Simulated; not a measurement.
The relaxed structure here is a generated cell of VN: the first start was made by a random draw of sites in a space group, and the end was not matched to a known phase here, so it may be hypothetical. Known forms of VN include space group No. 225.

One stationary structure of VN. Calculation: PBE (plane waves to 420 eV, PAW, scalar-relativistic).

```xyz
8
Lattice="-3.2086 3.2086 2.6606 3.2086 -3.2086 2.6606 3.2086 3.2086 -2.6606" Properties=species:S:1:pos:R:3 pbc="T T T"
N      4.4945     0.0000     0.0000
N      1.9226     0.0000     0.0000
N      0.0000     1.9226     0.0000
N      0.0000     4.4945     0.0000
V      0.0000     0.0000     2.6606
V      0.0000     3.2086     1.3303
V      3.2086     0.0000     1.3303
V      0.0000     0.0000     0.0000
```

Question: Find the space group and the Wyckoff positions (tolerance 0.01 Å).

Answer: Space group I4/mmm (No. 139); a = 6.4171 Å, b = 6.4171 Å, c = 5.3212 Å, α = 90.00°, β = 90.00°, γ = 90.00°

```json
[
 {"atom": "N", "site": "8i", "symmetry": "m2m.", "x": "0.0000", "y": "0.2996", "z": "0.0000"},
 {"atom": "V", "site": "2b", "symmetry": "4/mmm", "x": "0.0000", "y": "0.0000", "z": "0.5000"},
 {"atom": "V", "site": "4d", "symmetry": "-4m2", "x": "0.0000", "y": "0.5000", "z": "0.2500"},
 {"atom": "V", "site": "2a", "symmetry": "4/mmm", "x": "0.0000", "y": "0.0000", "z": "0.0000"}
]
```

Question: Give the shortest distances between elements (the closest pairs, up to four, under 3.6 Å).

Answer: N–V 1.85 Å; N–N 2.57 Å; V–V 2.66 Å.

| Quantity | Value |
|---|---|
| Volume per atom | 13.70 Å³ |
| Band gap | no gap (metallic) |
| Density of states at the Fermi level | about 0.73 states/eV/atom (0.05 eV Fermi–Dirac broadening, 11×11×11 k-mesh) |
| Magnetic moment | net 0.38 μB/atom, ferrimagnetic |

Spin state reached: ferrimagnetic (net 0.38 μB/atom), from parallel starting moments; other spin orders were not run from this start.

The run could not lose the symmetry of its start: the end is stationary, and may be a saddle point rather than a minimum.
